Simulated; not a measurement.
The relaxed structure here is a generated cell of BN: the first start was made by a random draw of sites in a space group, and the end was not matched to a known phase here, so it may be hypothetical. Known forms of BN include space group No. 186, 194, 216.

A relaxed structure of BN. Space group P6/mmm (No. 191). Calculation: PBE (plane waves to 420 eV, PAW, scalar-relativistic).

```cif
data_B4N4
_chemical_formula_sum 'B4 N4'
_space_group_name_H-M_alt 'P6/mmm'
_space_group_IT_number 191
_space_group_name_Hall '-P 6 2'
_cell_length_a 4.92997
_cell_length_b 4.92997
_cell_length_c 4.23752
_cell_angle_alpha 90.000
_cell_angle_beta 90.000
_cell_angle_gamma 120.000
loop_
_atom_site_label
_atom_site_type_symbol
_atom_site_symmetry_multiplicity
_atom_site_Wyckoff_symbol
_atom_site_fract_x
_atom_site_fract_y
_atom_site_fract_z
_atom_site_occupancy
B1 B 2 e 0.00000 0.00000 0.19085 1
B2 B 2 c 0.33333 0.66667 0.00000 1
N1 N 1 b 0.00000 0.00000 0.50000 1
N2 N 3 f 0.00000 0.50000 0.00000 1
```

* **Volume per atom**: 11.15 Å³
* **Band gap**: no gap (metallic)
* **Density of states at the Fermi level**: about 0.60 states/eV/atom (0.05 eV Fermi–Dirac broadening, 11×11×11 k-mesh)
* **Shortest distances**: B–N 1.31 Å; B–B 1.62 Å; N–N 2.46 Å
* **k-mesh**: 11×11×11

Band energies at high-symmetry points (eV from the Fermi level; labels of this space group; no spin-orbit coupling), from −5 eV up to 5.0 eV:

```json
[
 {"point": "Γ", "energies": "-3.81 -3.21 -3.21 -0.23 -0.23 -0.06 -0.06 1.46 3.76"},
 {"point": "M", "energies": "-3.80 -3.25 -2.89 -1.99 -0.63 -0.60 -0.22 0.39"},
 {"point": "K", "energies": "-3.16 -3.16 -2.73 -2.73 -0.64 -0.34 -0.34 -0.10"},
 {"point": "A", "energies": "-4.94 -4.40 -2.34 -2.34 -1.90 -1.90 -0.31 -0.31 1.47 3.12 4.38 4.38"},
 {"point": "L", "energies": "-4.27 -2.60 -2.55 -2.43 -1.35 -0.59 0.05 0.41 1.58 3.71"},
 {"point": "H", "energies": "-3.79 -3.79 -1.38 -1.38 -1.21 -1.21 -0.62 -0.40 2.64 2.64"}
]
```

The calculation was run without spin polarisation, so it does not show whether this metallic cell would be magnetic.

The run could not lose the symmetry of its start: the end is stationary, and may be a saddle point rather than a minimum.
